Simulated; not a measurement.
**LiPb, relaxation**

The command:

```bash
dft run input.yaml --threads 1 --pin off --max-ram 2560MiB --backend cpu --events-out ev --progress --plain --runs-dir out
```

Input:

```yaml
crystal:
  lattice:
    - [3.48418, 0.0, 0.0]
    - [0.0, 3.48418, 0.0]
    - [0.0, 0.0, 3.48418]
  atoms:
    - { symbol: Li, position: [0.0, 0.0, 0.0] }
    - { symbol: Pb, position: [0.5, 0.5, 0.5] }
  symmetry: { tolerance: 0.0003 }
kpoints:
  mp_grid: { grid: [5, 5, 5], shift: [0, 0, 0] }
magnetization:
  spin_polarized: false
scf:
  occupations: { method: methfessel_paxton, width: 0.025 }
hamiltonian:
  pseudopotentials: { kind: paw }
  xc: r2scan
basis:
  ecutwfc: 500
output:
  forces: true
  stress: true
  eigenvalues: true
relax:
  max_steps: 40
  cell: {}
  f_tol: 0.05
  max_displacement: 0.5
```

Origin of the cell: a known structure type with other elements, at an estimated volume, so it need not be a known compound.

Output (shortened):

```
Pseudopotentials: kind: paw
Pseudopotential: Li, paw, valence charge 3, recommended cutoff 500 eV (meta_gga), Li.paw
Pseudopotential: Pb, paw, valence charge 14, recommended cutoff 500 eV (meta_gga), Pb.paw
Functional definition: r2SCAN
  exchange = r2scan_x(k0 = k0, k1 = k1, a1 = a1)
  correlation = r2scan_c
Crystal: 2 atoms, lattice volume = 42.296 Å³
Basis set: ecut = 500 eV, 1045 PW (Γ), exchange–correlation on 108×108×108 points (64 copies of the dense FFT grid, shifted against one another)
Bands: 13, of which v1, the nominal top of the filled ones, is band 9 counted from 1 (8 counted from 0)
Symmetry: 48 space group operations
Space group: Pm-3m (ITA 221), of the structure as read, at distance tolerance 1.0e-3 Å
[… 6 lines left out …]
Initial density: superposition of atomic densities (neutral atoms: chi_scale 0, normalization atom), corrected by the library's trained network
Functional: x = r2scan, c = r2scan; τ floored in thin density (d = 2e-4 eV/Å³)
SCF iter   1: F=—  HF=-12126.490409 eV  Δρ=7.07e-3  dr2=1.33e-2  dr2_τ=3.88e-3
SCF iter   2: F=—  HF=-12126.514880 eV  S|Δr|=    0.00e0  Δρ=2.36e-3  dr2=1.55e-3  dr2_τ=9.43e-5  defer=6
SCF iter   3: F=—  HF=-12126.516490 eV  S|Δr|=    0.00e0  Δρ=9.10e-4  dr2=2.30e-4  dr2_τ=1.07e-5  defer=6
SCF iter   4: F=—  HF=-12126.516765 eV  S|Δr|=    0.00e0  Δρ=4.11e-5  dr2=4.99e-7  dr2_τ=1.30e-8  defer=6
SCF iter   5: F=—  HF=-12126.516770 eV  S|Δr|=    0.00e0  Δρ=1.44e-5  dr2=8.75e-8  dr2_τ=5.80e-10
SCF iter   6: F=-12126.516770 eV  HF=-12126.516770 eV  S|Δr|=    0.00e0  Δρ=2.75e-6  dr2=2.89e-9  dr2_τ=3.40e-11
relax step   1: F+E_penalty+E_count = -12126.516770 eV  Δ(F+E_penalty+E_count) = +0.000e0 eV  max|allowed force component| = 0.0 eV/Å  Δτ_max = 0.0000 Å  P = +1.464 GPa  Ω = 42.296 Å³  (6 SCF […]
relax step   2: F+E_penalty+E_count = -12126.522474 eV  Δ(F+E_penalty+E_count) = -5.704e-3 eV  max|allowed force component| = 0.0 eV/Å  Δτ_max = 0.0000 Å  P = -0.559 GPa  Ω = 44.581 Å³  energ […]
relax step   3: F+E_penalty+E_count = -12126.523725 eV  Δ(F+E_penalty+E_count) = -1.251e-3 eV  max|allowed force component| = 0.0 eV/Å  Δτ_max = 0.0000 Å  P = -0.036 GPa  Ω = 43.925 Å³  energ […]
relax step   4: F+E_penalty+E_count = -12126.523781 eV  Δ(F+E_penalty+E_count) = -5.632e-5 eV  max|allowed force component| = 0.0 eV/Å  Δτ_max = 0.0000 Å  P = -0.035 GPa  Ω = 43.925 Å³  stress off target by 3.47e-2 GPa […]
SCF 4 converged in 5 iterations: F = -12126.523781 eV  dr2 = 1.10e-11
basis re-selected at this cell: Δ(F+E_penalty+E_count) = -5.632e-5 eV, ΔP = +0.001 GPa vs the last step (what re-selecting the basis moved, of the pressure what is left beyond the Pulay corre […]
SCF converged after 5 iterations
Stability not checked: this state was not tested for a lower state beside it, because cold or Methfessel-Paxton smearing, or corrected tetrahedra, fill the levels in a way that the test cannot read (fill_not_monotonic; […]
Free energy (F): -12126.523781 eV
Harris-Foulkes:  -12126.523781 eV  (|F-HF|=1.49e-10)
Internal energy: -12126.522882 eV  (E = F + TS)
E sigma→0 (E₀):  -12126.523557 eV
Entropy (-TS):   -0.000899 eV (-0.450 meV/atom)
Fermi energy:    8.500729 eV
--- Per-component energies (eV) ---
  E_band       = -152.998664
  E_kinetic    = 311.839663
  E_local      = -1241.835131  (includes V_loc(G=0)·N_el)
  E_nonlocal   = 317.079642
  E_hartree    = 485.735509
  E_xc         = -217.788823
  E_vxc        = -159.608791  (∫ρ·V_xc dr)
  E_paw        = -10458.175023  (= ΣΔE_a)
  E_vpaw       = -363.855630  (= ΣTr[D̂ρ^β])
  E_aug_tail   = -0.000090  (compensation charges beyond the density's cutoff)
  E_vtau       = 11.910685  (kinetic-family band-sum trace: ∫τ·v_τ [+ j·A + Jᵃ·Aᵃ] dr)
  E_ewald      = -1324.344131
  E_core_change = 0.965502  (= ΣΔE_core)
  E_smearing   = -0.000899  (= −TS)
  Σ components = -12126.523781   (vs F -12126.523781, Δ=0.00e0)
--- Forces (eV/Å), atoms counted from 1 ---
  atom   1  Li    -0.000000    -0.000000     0.000000
  atom   2  Pb     0.000000    -0.000000     0.000000
  max |Σ_I F_I| component: 0.0 eV/Å
--- Stress (GPa, compression-positive) ---
       -0.034748       0.000000      -0.000000
        0.000000      -0.034748       0.000000
       -0.000000       0.000000      -0.034748
  P = ⅓ Tr σ = -0.0347 GPa (-0.347 kbar)
--- Relaxed structure (3 steps of the walk, 3 accepted, 1 SCFs on fresh bases) ---
  F+E_penalty+E_count = -12126.523781 eV   max|allowed force component| = 0.0 eV/Å   (the final SCF, on the basis selected at the relaxed cell)
  cell:  # Å, volume = 43.9252 Å³
    - [3.528348, 0.0, 0.0]
    - [0.0, 3.528348, 0.0]
    - [0.0, 0.0, 3.528348]
  atoms:
    - { symbol: Li, position: [0.0, 0.0, 0.0] }
    - { symbol: Pb, position: [0.5, 0.5, 0.5] }
```

Caveats: no moments, though an odd count or open d shells may carry them; no spin-orbit coupling, though heavy elements are present; the k mesh is coarse if the cell is a metal; the relaxation held the start's symmetry, so the end may be a saddle point.

Time: 6 s on 1 thread of Intel(R) Xeon(R) Platinum 8488C (Sapphire Rapids) (shared host), peak memory 0.46 GiB, from the program's own first density.
